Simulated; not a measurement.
With plane-wave PAW PBEsol, NbIr in the L1₀ or tetragonal B2 structure (P4/mmm) relaxes to a = 2.840 Å, c = 3.857 Å. Ir has 12 nearest neighbours from 2.78 Å (cuboctahedral); Nb has 12 nearest neighbours from 2.78 Å (cuboctahedral). Against the elements it lies at -0.53 eV/atom, with no fitted shifts.

Electronic character: metallic (no gap). Gap from PBEsol with spin–orbit coupling: none (metallic).

The bulk modulus is 280 GPa. The relaxed-ion elastic constants in GPa are C11 = 465, C12 = 144, C13 = 215, C33 = 461, C44 = 148, C66 = 54.5. The elastic constants imply a Debye temperature near 368 K. Bader charges are Ir -1.11, Nb +1.11 e.

The workflow started from an entry of the Crystallography Open Database (COD). Its standing as an ambient phase is unchecked. Symmetry was held in the PBEsol relaxation; its stability against distortions is not shown here. No spin polarisation was allowed. As this level gives no gap, shear constants depend on the k-mesh and smearing (Fermi–Dirac, 0.1 eV here). Axis ratios of metals converge slowly with the k-mesh, so a and c are less sure than the volume. The references are the lowest solids computed at this level, not always the standard phases. Spin–orbit coupling is left out wherever it is not named.

Potentials: the later of the program's two PAW sets.
